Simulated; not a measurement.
A starting guess for RuS2:

```xyz
12
Lattice="5.6106 0.0000 0.0000 0.0000 5.6106 0.0000 0.0000 0.0000 5.6106" Properties=species:S:1:pos:R:3 pbc="T T T"
Ru     0.0000     0.0000     0.0000
Ru     2.8053     0.0000     2.8053
Ru     2.8053     2.8053     0.0000
Ru     0.0000     2.8053     2.8053
S      2.1787     2.1787     2.1787
S      0.6266     3.4319     4.9840
S      4.9840     0.6266     3.4319
S      3.4319     4.9840     0.6266
S      3.4319     3.4319     3.4319
S      4.9840     2.1787     0.6266
S      0.6266     4.9840     2.1787
S      2.1787     0.6266     4.9840
```

**Question.** What pressure and largest force component does DFT-PBEsol with PAW potentials find here?

**Answer.** -3.1 GPa and 0.19 eV/Å.

**Question.** Cell and atoms are relaxed under the start's symmetry. What changes?

**Answer.** The volume shrinks by 1.6 % and the energy changes by -4 meV/atom; space group Pa-3. Structure at the end of this first relaxation, on a coarse k-mesh:
```xyz
12
Lattice="5.5803 0.0000 0.0000 0.0000 5.5803 0.0000 0.0000 0.0000 5.5803" Properties=species:S:1:pos:R:3 pbc="T T T"
Ru     0.0000     0.0000     0.0000
Ru     2.7901     0.0000     2.7901
Ru     2.7901     2.7901     0.0000
Ru     0.0000     2.7901     2.7901
S      2.1554     2.1554     2.1554
S      0.6348     3.4249     4.9455
S      4.9455     0.6348     3.4249
S      3.4249     4.9455     0.6348
S      3.4249     3.4249     3.4249
S      4.9455     2.1554     0.6348
S      0.6348     4.9455     2.1554
S      2.1554     0.6348     4.9455
```

The PBEsol relaxation kept the symmetry of its start. The run is not spin-polarised.

Potentials: the later of the program's two PAW sets.
